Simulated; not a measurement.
Cs2AgBiBr6 in space group Fm-3m (No. 225; Bi on 4a, Ag on 4b, Cs on 8c, Br on 24e) at seven volumes, the unnamed program at the PBEsol level (PAW), the cubic cell held fixed and the atoms relaxed at each. One row is withheld.

| V (Å³/atom) | P (GPa) |
|---|---|
| 31.853 | 3.26 |
| 32.903 | 1.96 |
| 33.953 | 0.88 |
| 35.003 | 0.00 |
| 36.053 | ? |
| 37.103 | -1.32 |
| 38.153 | -1.79 |

### Question
Fit the shown pressures and predict the withheld one.

### Answer
Third-order Birch–Murnaghan: P = (3/2)B₀(x^(7/2) − x^(5/2))[1 + (3/4)(B′ − 4)(x − 1)] with x = (V₀/V)^(2/3). Least squares on the six rows gives V₀ = 35.003 Å³/atom, B₀ = 26.55 GPa, B′ = 5.63. At V = 36.053, x = 0.9805 and P = -0.72 GPa. The run itself gave -0.72 GPa.

The cell was relaxed with PBEsol under the symmetry of its start; phonons show weakly imaginary modes. No spin polarisation was allowed. Scalar-relativistic: spin–orbit coupling is off unless named, which matters more the heavier the elements.

Potentials: the later of the program's two PAW sets.
